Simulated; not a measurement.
## Ti: a form to analyse

Space group Fd-3m, origin choice 1 (No. 227); a = 6.029 Å, b = 6.029 Å, c = 6.029 Å, α = 90.00°, β = 90.00°, γ = 90.00°

| atom | site | symmetry | x | y | z |
|---|---|---|---|---|---|
| Ti | 8a | -43m | 0.0000 | 0.0000 | 0.0000 |

Which lines does a powder of this crystal give with Mo Kα radiation (λ = 0.71073 Å)?

Simulated powder pattern, Mo Kα, λ = 0.71073 Å (kinematic, ideal powder, no thermal factors, no anomalous dispersion; the 30 strongest lines at most, above 1 %, up to 2θ = 45°):

| 2θ (°) | d (Å) | I/Imax (%) | hkl |
|---|---|---|---|
| 11.72 | 3.481 | 100 | (111) |
| 19.19 | 2.131 | 78 | (220) |
| 22.55 | 1.818 | 47 | (311) |
| 27.28 | 1.507 | 13 | (400) |
| 29.78 | 1.383 | 19 | (331) |
| 33.57 | 1.231 | 24 | (422) |
| 35.67 | 1.160 | 13 | (511)+(333) |
| 38.96 | 1.066 | 7.0 | (440) |
| 40.82 | 1.019 | 12 | (531) |
| 43.78 | 0.953 | 9.1 | (620) |

The structure was relaxed: PBE, magnetic, in a state not proven the lowest, no dispersion term. These elements were put into this structure type; it need not be a real phase. Worked out with spglib and pymatgen to 0.01 Å.
